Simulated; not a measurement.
A starting guess for BeSnN$_{2}$:

```yaml
crystal:
  lattice:
    - [5.20732, 0.00000, 0.00000]
    - [0.00000, 6.38502, 0.00000]
    - [0.00000, 0.00000, 4.92595]
  atoms:
    - { symbol: Sn, position: [0.58334, 0.87704, 0.98722] }
    - { symbol: Sn, position: [0.41666, 0.12296, 0.48722] }
    - { symbol: Sn, position: [0.91666, 0.37704, 0.48722] }
    - { symbol: Sn, position: [0.08334, 0.62296, 0.98722] }
    - { symbol: Be, position: [0.07003, 0.12545, 0.00043] }
    - { symbol: Be, position: [0.92997, 0.87455, 0.50043] }
    - { symbol: Be, position: [0.42997, 0.62545, 0.50043] }
    - { symbol: Be, position: [0.57003, 0.37455, 0.00043] }
    - { symbol: N, position: [0.60950, 0.84399, 0.41111] }
    - { symbol: N, position: [0.39050, 0.15601, 0.91111] }
    - { symbol: N, position: [0.89050, 0.34399, 0.91111] }
    - { symbol: N, position: [0.10950, 0.65601, 0.41111] }
    - { symbol: N, position: [0.54835, 0.40507, 0.34726] }
    - { symbol: N, position: [0.45165, 0.59493, 0.84726] }
    - { symbol: N, position: [0.95165, 0.90507, 0.84726] }
    - { symbol: N, position: [0.04835, 0.09493, 0.34726] }
```

Question: What pressure and largest force component does r²SCAN (plane waves, PAW) find here?

Answer: 11.2 GPa and 0.64 eV/Å.

Question: Cell and atoms are relaxed under the start's symmetry. What changes?

Answer: The volume grows by 6.8 % and the energy changes by -64 meV/atom; space group Pna2_1. Structure at the end of this first relaxation, on a coarse k-mesh:
```yaml
crystal:
  lattice:
    - [5.50085, 0.00000, 0.00000]
    - [0.00000, 6.23552, 0.00000]
    - [0.00000, 0.00000, 5.10086]
  atoms:
    - { symbol: Sn, position: [0.60357, 0.87767, 0.99644] }
    - { symbol: Sn, position: [0.39643, 0.12233, 0.49644] }
    - { symbol: Sn, position: [0.89643, 0.37767, 0.49644] }
    - { symbol: Sn, position: [0.10357, 0.62233, 0.99644] }
    - { symbol: Be, position: [0.07475, 0.12444, 0.99956] }
    - { symbol: Be, position: [0.92525, 0.87556, 0.49956] }
    - { symbol: Be, position: [0.42525, 0.62444, 0.49956] }
    - { symbol: Be, position: [0.57475, 0.37556, 0.99956] }
    - { symbol: N, position: [0.60317, 0.85281, 0.40362] }
    - { symbol: N, position: [0.39683, 0.14719, 0.90362] }
    - { symbol: N, position: [0.89683, 0.35281, 0.90362] }
    - { symbol: N, position: [0.10317, 0.64719, 0.40362] }
    - { symbol: N, position: [0.55277, 0.39852, 0.34640] }
    - { symbol: N, position: [0.44723, 0.60148, 0.84640] }
    - { symbol: N, position: [0.94723, 0.89852, 0.84640] }
    - { symbol: N, position: [0.05277, 0.10148, 0.34640] }
```

The start of the workflow was typed in or built on a structure type; neither database checked (COD, Materials Project) lists it. Its standing as an ambient phase is unchecked. The cell was relaxed with r²SCAN under the symmetry of its start; its stability against distortions is not shown here. Spin–orbit coupling is left out wherever it is not named.

Potentials: the earlier of the program's two PAW sets. The files were generated under PBE; for other functionals the program regenerates the frozen cores, and for LDA and PBEsol the local potential too.
